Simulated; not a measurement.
CaO:
```
CaO
1.0
    3.90886     0.00000     0.00000
   -1.95443     3.38517     0.00000
    0.00000     0.00000     4.68353
Ca O
2 2
Direct
  0.33333   0.66667   0.75000
  0.66667   0.33333   0.25000
  0.33333   0.66667   0.25000
  0.66667   0.33333   0.75000
```

Cartesian axes are those of the cell as given.

Question: Give the high-frequency dielectric tensor and the Born effective charge tensors of the independent atoms from DFPT, DFT-LDA with PAW potentials.

Answer: 
ε∞:
```
3.39  0.00  0.00
0.00  3.39  0.00
0.00  0.00  3.48
```
Z* of atom 1 (Ca), rows: field, columns: displacement, in e:
```
2.06  0.00  0.00
0.00  2.06  0.00
0.00  0.00  2.37
```
Z* of atom 3 (O), rows: field, columns: displacement, in e:
```
-2.06   0.00   0.00
 0.00  -2.06   0.00
 0.00   0.00  -2.37
```

Space group P6_3/mmc. The first step of the workflow began from a Materials Project structure, measured or hypothetical; the Crystallography Open Database copy checked does not list it. It is not the phase usual at ambient conditions (space group No. 225). The LDA relaxation kept the symmetry of its start; phonons on a q-mesh show no instability.

Potentials: the later of the program's two PAW sets.
